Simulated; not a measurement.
Data:

FeRh:
```
CELL_PARAMETERS angstrom
      2.99272     0.00000     0.00000
      0.00000     2.99272     0.00000
      0.00000     0.00000     2.99272
ATOMIC_POSITIONS crystal
  Rh 0.50000 0.50000 0.50000
  Fe 0.00000 0.00000 0.00000
```
Starting moments (μB, in the order of the atoms Rh Fe): 1.1 3.4.

This is the r²SCAN-relaxed structure.

Q: All from r²SCAN (plane waves, PAW), unless another level is named. Give the density of states at the Fermi level.

A: 0.85 states/eV per atom (mean over ±0.08 eV).

Q: And the formation energy from the elements (no fitted shifts)?

A: -0.23 eV/atom.

Space group Pm-3m (CsCl type). The workflow started from an entry of the Crystallography Open Database (COD). Whether it is the stable phase at ambient conditions was not checked. The r²SCAN relaxation kept the symmetry of its start; its stability against distortions is not shown here. Spin order of the final state: ferromagnetic, chosen from 5 collinear starts compared on coarse meshes (ties went to the first, and starts can fall back to one state), not a proven ground state. Real FeRh is antiferromagnetic at low temperature and turns ferromagnetic on heating, so r²SCAN misses the measured low-temperature order here, and the density of states is that of the ferromagnetic phase. Other orbital occupations within this spin state were not tried. For itinerant 3d metals, meta-GGAs of the SCAN family and hybrids are commonly reported to give too large moments. The references are the lowest solids computed at this level, not always the standard phases. Spin–orbit coupling is left out wherever it is not named.

Potentials: the later of the program's two PAW sets.
